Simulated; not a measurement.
Is this TlS stable against decomposition?

Computed with DFT PBE, scalar-relativistic, plane waves, PAW. All cells share a 420 eV cutoff and Γ-centred k meshes spaced about 0.3 Å⁻¹ or finer (0.25 for metals, 2π included). No spin polarisation.

Formation energies are uncorrected and refer to the elements' standard structures at the same level.

Temperature and zero-point effects are left out. Weakly bound directions are ill-defined at this level, which has no dispersion term (Tl2S R3). These runs have no spin–orbit coupling, which can matter for Tl. The reference form of S is held partly by dispersion forces, which this level lacks.

The competitors are the elements and 4 reference phases of this chemical system (from databases or known types: Tl2S, Tl2S5, Tl4S3, TlS), relaxed at the same level; other known phases may be missing.

The candidate was reached from: a relaxed cell, shaken at random and relaxed again.

```cif
data_structure
_symmetry_space_group_name_H-M 'Pmn2_1'
_symmetry_Int_Tables_number 31
_cell_length_a 4.7142
_cell_length_b 5.3347
_cell_length_c 9.8059
_cell_angle_alpha 90.000
_cell_angle_beta 90.000
_cell_angle_gamma 90.000
_cell_volume 246.61
loop_
_atom_site_label
_atom_site_type_symbol
_atom_site_symmetry_multiplicity
_atom_site_Wyckoff_symbol
_atom_site_fract_x
_atom_site_fract_y
_atom_site_fract_z
_atom_site_occupancy
Tl1 Tl 2 a 0.00000 0.51227 0.84705 1
Tl2 Tl 2 a 0.50000 0.96043 0.67380 1
S1 S 2 a 0.00000 0.79155 0.46334 1
S2 S 2 a 0.50000 0.82298 0.01524 1
```

Task: Is it stable, and against what?

Result: Not stable. Its formation energy is -0.231 eV/atom. The lowest competing mixture at this composition is this:

```tsv
phase	space group	source	share of atoms	ΔE_f (eV/atom)
S	-	element	0.2500	-0.0011
Tl2S	R3 (No. 146)	Materials Project	0.7500	-0.353
```

The lowest database cell of S (-0.0011) lies slightly below the reference, hence the non-zero entry.

The mixture lies at -0.265 eV/atom, and the candidate lies 34 meV/atom above it. The candidate matches no cell in the subsets of the Crystallography Open Database and the Materials Project at hand. Such a margin is small enough for a metastable phase. Phonons aren't part of this comparison. The part of the Crystallography Open Database at hand lists this formula in another space group (No. 140). 
